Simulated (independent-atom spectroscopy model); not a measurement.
Simulated: angle-resolved photoelectron peak ratio of a uniform film on a substrate, with effective attenuation lengths from TPP-2M inelastic mean free paths (nominal band gaps) corrected for elastic scattering by the single-scattering albedo, Dirac-Hartree-Slater cross sections, magic-angle geometry in the dipole approximation. Angles are from the surface normal. Film Ni (7.93 g/cm³) on SiO₂ (2.2 g/cm³), photon energy 1253.6 eV, peaks Ni 2p3/2 (film) and O 1s (substrate).

Attenuation lengths: 0.613 nm for the film peak in the film, 0.971 nm for the substrate peak in the film and 2.05 nm in the substrate.

Problem. The model is R = R∞·[1 − exp(−d/(L_f cos θ))]/exp(−d/(L_s cos θ)), with L_f and L_s the lengths of the film and substrate peaks in the film, and R∞ = 2.636 the ratio of the two bulk signals. How thick is the film?

```
emission angle (°)  film/substrate ratio
                 0                  5.93
                10                  6.07
                20                  6.49
                30                  7.34
                40                  8.90
                45                  10.2
                50                  12.0
                55                  14.9
```

Solution. d = 1.0 nm. At normal emission 1 − exp(−d/L_f) = 0.804 and exp(−d/L_s) = 0.357, which gives R ≈ 5.93.
